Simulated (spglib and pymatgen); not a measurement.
**TiSi structure problem**

Space group Pnma (No. 62); a = 6.5122 Å, b = 3.6317 Å, c = 4.9935 Å, α = β = γ = 90.00°

```json
[
 {"atom": "Ti", "site": "4c", "symmetry": ".m.", "x": "0.1757", "y": "0.2500", "z": "0.1282"},
 {"atom": "Si", "site": "4c", "symmetry": ".m.", "x": "0.0439", "y": "0.2500", "z": "0.6446"}
]
```

Question: Which lines does a powder of this crystal give with Cu Kα radiation (λ = 1.54184 Å)?

Answer: Simulated powder pattern, Cu Kα, λ = 1.54184 Å (kinematic, ideal powder, no thermal factors, no anomalous dispersion; the 30 strongest lines at most, above 1 %, up to 2θ = 90°):

```csv
2θ (°),d (Å),I/Imax (%),hkl
30.43,2.937,8.3,(011)
32.84,2.727,12,(201)
33.47,2.677,57,(111)
37.08,2.424,100,(210)
38.62,2.331,78,(102)
41.40,2.181,80,(211)
45.57,1.991,37,(301)
46.28,1.962,83,(112)
50.24,1.816,40,(020)
52.41,1.746,8.5,(311)
59.74,1.548,22,(401)
61.26,1.513,2.6,(013)
61.33,1.512,3.2,(221)
62.16,1.493,9.6,(312)
63.07,1.474,7.4,(113)
65.11,1.433,29,(122)
65.56,1.424,4.9,(411)
68.36,1.372,8.3,(213)
70.15,1.342,18,(321)
71.41,1.321,12,(303)
76.27,1.248,9.6,(004)
76.79,1.241,5.0,(313)
80.71,1.191,10,(511)
81.75,1.178,17,(421)
82.96,1.164,4.7,(403)
83.50,1.158,3.0,(131)
85.59,1.135,7.5,(230)
87.99,1.110,13,(214)
88.33,1.106,8.2,(231)
88.94,1.100,7.4,(512)
```

Structure: Materials Project mp-7092, relaxed with DFT. (spglib and pymatgen; tolerance 0.01 Å.)
